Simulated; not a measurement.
PaSb (CsCl-type structure)

Level of theory: DFT, r²SCAN, scalar-relativistic, collinear spin; plane waves to 500 eV with PAW datasets, Γ-centred 10×10×10 mesh, 0.05 eV Gaussian smearing; PAW files: the program's generated set soft_2.

```cif
data_structure
_symmetry_space_group_name_H-M 'P 1'
_symmetry_Int_Tables_number 1
_cell_length_a 3.7829
_cell_length_b 3.7829
_cell_length_c 3.7829
_cell_angle_alpha 90.000
_cell_angle_beta 90.000
_cell_angle_gamma 90.000
_cell_volume 54.13
loop_
_atom_site_label
_atom_site_type_symbol
_atom_site_fract_x
_atom_site_fract_y
_atom_site_fract_z
_atom_site_occupancy
Pa1 Pa 0.00000 0.00000 0.00000 1
Sb1 Sb 0.50000 0.50000 0.50000 1
```

This is a trial structure: such lanthanide and actinide compounds mostly take the rock-salt structure.

Magnetic state: ferromagnetic, site spin moments Pa 1.42; Sb -0.09 μB.

The cell above was scaled in volume, with the cubic shape held. Energies are counted from the cell above.

Cell and atoms are those of this level's equilibrium.

The electronic state has lower symmetry than the lattice and leaves a non-hydrostatic stress of up to 1.1 GPa in this cell.

```csv
V (Å³/atom),ΔE (meV/atom),P (GPa),largest moment (μB)
25.98,14.0,3.2,1.31
26.53,6.8,1.1,1.34
27.07,0.0,0.0,1.42
27.61,?,?,?
28.15,10.8,-3.1,1.47
```

**Question.** Fill in the withheld row.

**Answer.** ΔE (meV/atom): 2.7, P (GPa): -1.6, largest moment (μB): 1.44.

**Question.** Can a bulk modulus be trusted from these points?

**Answer.** No. A third-order Birch–Murnaghan fit leaves a scatter of 0.68 meV/atom or an implausible B0′ (-18.0): the points don't lie on one smooth branch, as happens when the electronic, magnetic or structural state changes along the curve, or when mesh and smearing noise in a metal outweighs the curvature.

The fit puts its minimum at 27.28 Å³/atom, 0.8 % over the cell above, so zero pressure fixes the volume only loosely here.

The moment grows with the volume: wider spacing narrows the bands, and exchange then polarises them more fully.

These numbers lack spin–orbit coupling. The run wasn't fully tested for a lower electronic state. The order of the orbitals lowers the symmetry, along an axis that is one of several equivalent ones. Site moments are of spin, integrated over atomic spheres. No antiparallel order was tried.

Cost: 5 of the runs behind this (inputs of 2 atoms) took 30 s to 2.6 min of wall time each (median 2.4 min), on 2 threads of Arm Neoverse V2. Launch command: `dft run input.yaml --threads 2 --pin off --max-ram 3072MiB --backend cpu --events-out ev --progress --plain --runs-dir out`. The hosts were shared, and the program was a development build.
